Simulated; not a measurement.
Crystals of one structure type (zinc blende), relaxed and computed with an electronic-structure code at the LDA level (PAW).

```json
[
 {"crystal": "BN", "a (Å)": "3.580", "gap (eV)": "4.39", "electron conductivity mass (mₑ)": "0.38", "B₀ by P(V) fit (GPa)": "401", "Θ_D (K)": "1930", "highest Γ mode, no LO–TO term (cm⁻¹)": "1067"},
 {"crystal": "BP", "a (Å)": "(withheld)", "gap (eV)": "(withheld)", "electron conductivity mass (mₑ)": "(withheld)", "B₀ by P(V) fit (GPa)": "(withheld)", "Θ_D (K)": "(withheld)", "highest Γ mode, no LO–TO term (cm⁻¹)": "(withheld)"},
 {"crystal": "AlP", "a (Å)": "5.434", "gap (eV)": "1.42", "electron conductivity mass (mₑ)": "0.31", "B₀ by P(V) fit (GPa)": "89.9", "Θ_D (K)": "541", "highest Γ mode, no LO–TO term (cm⁻¹)": "440"},
 {"crystal": "InP", "a (Å)": "5.826", "gap (eV)": "0.58", "electron conductivity mass (mₑ)": "0.046", "B₀ by P(V) fit (GPa)": "71.2", "Θ_D (K)": "301", "highest Γ mode, no LO–TO term (cm⁻¹)": "304"}
]
```

Question: Fill in the missing entries.

Answer: 
- BP, a (Å): 4.491
- BP, gap (eV): 1.14
- BP, electron conductivity mass (mₑ): 0.31
- BP, B₀ by P(V) fit (GPa): 176
- BP, Θ_D (K): 1080
- BP, highest Γ mode, no LO–TO term (cm⁻¹): 821

All cells were relaxed under the symmetry of their starts (and spin orders); stability against distortions was not tested throughout. Spin–orbit coupling is left out wherever it is not named.

Potentials: the earlier of the program's two PAW sets. The files were generated under PBE; for other functionals the program regenerates the frozen cores, and for LDA and PBEsol the local potential too.
